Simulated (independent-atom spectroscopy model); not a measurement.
**X-ray reflectivity of CeO₂ / MgO**

Calculated: specular X-ray reflectivity by Parratt recursion with Névot-Croce roughness and Henke factors; no beam divergence or background; θ is the grazing angle of incidence, not 2θ. Photon energy 8047.8 eV; layers from the top.

| layer | density (g/cm³) | thickness (nm) | roughness of its top (nm) |
| --- | --- | --- | --- |
| CeO₂ | 7.21 | 4.29 | 0.42 |
| MgO | 3.58 | substrate | 0.45 |

(θ (°), log₁₀ R): (0.100, -0.04), (0.150, -0.06), (0.200, -0.08), (0.250, -0.13), (0.300, -0.55), (0.350, -0.81), (0.400, -1.01), (0.450, -1.18), (0.500, -1.34), (0.550, -1.51), (0.600, -1.67), (0.650, -1.84), (0.700, -2.01), (0.750, -2.20), (0.800, -2.39), (0.850, -2.60), (0.900, -2.83), (0.950, -3.07), (1.000, -3.31), (1.050, -3.55), (1.100, -3.73), (1.150, -3.81), (1.200, -3.81), (1.250, -3.77), (1.300, -3.73), (1.350, -3.71), (1.400, -3.71), (1.450, -3.72), (1.500, -3.76), (1.550, -3.81), (1.600, -3.88), (1.650, -3.97), (1.700, -4.07), (1.750, -4.18), (1.800, -4.32), (1.850, -4.47), (1.900, -4.64), (1.950, -4.83), (2.000, -5.02), (2.050, -5.20), (2.100, -5.34), (2.150, -5.40), (2.200, -5.39), (2.250, -5.36), (2.300, -5.32), (2.350, -5.29), (2.400, -5.28), (2.450, -5.29), (2.500, -5.31), (2.550, -5.36), (2.600, -5.42), (2.650, -5.49), (2.700, -5.58), (2.750, -5.69), (2.800, -5.81), (2.850, -5.95), (2.900, -6.11), (2.950, -6.27), (3.000, -6.45), (3.050, -6.61)

The reflectivity stays below one half from 0.3° on. Away from its ends the grid shows 2 minima deeper than 0.02 in log₁₀ R, and log₁₀ R is -6.6 at 3.05°.
